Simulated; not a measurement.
The relaxed structure here is a generated cell of Ge: the first start was made by placing the elements on the sites of a structure type, and the end was not matched to a known phase here, so it may be hypothetical. Known forms of Ge include space group No. 227.

The end point of a relaxation of Ge. Level of theory: r2SCAN (plane waves to 500 eV, PAW, scalar-relativistic).

```cif
data_Ge
_chemical_formula_sum 'Ge1'
_space_group_name_H-M_alt 'P 1'
_space_group_IT_number 1
_cell_length_a 2.68104
_cell_length_b 2.68104
_cell_length_c 2.68104
_cell_angle_alpha 90.000
_cell_angle_beta 90.000
_cell_angle_gamma 90.000
loop_
_space_group_symop_operation_xyz
  'x, y, z'
loop_
_atom_site_label
_atom_site_type_symbol
_atom_site_fract_x
_atom_site_fract_y
_atom_site_fract_z
_atom_site_occupancy
Ge1 Ge 0.50000 0.50000 0.50000 1
```

Q: Find the space group and the Wyckoff positions (tolerance 0.01 Å).

A: Space group Pm-3m (No. 221); a = 2.681 Å, b = 2.681 Å, c = 2.681 Å, α = 90.00°, β = 90.00°, γ = 90.00°

```csv
atom,site,symmetry,x,y,z
Ge,1b,m-3m,0.5000,0.5000,0.5000
```

This is the AFLOW prototype A_cP1_221_a (A_h).

Q: Give the shortest distances between elements (the closest pairs, up to four, under 3.6 Å).

A: Ge–Ge 2.68 Å.

```json
{
  "volume_per_atom": "19.27 Å³",
  "density": "6.26 g/cm³",
  "band_gap": "no gap (metallic)",
  "Density of states at the Fermi level": "about 0.49 states/eV/atom (0.05 eV Fermi–Dirac broadening, 17×17×17 k-mesh)"
}
```

No spin polarisation in the result.

The run could not lose the symmetry of its start, so the end can be a saddle point.
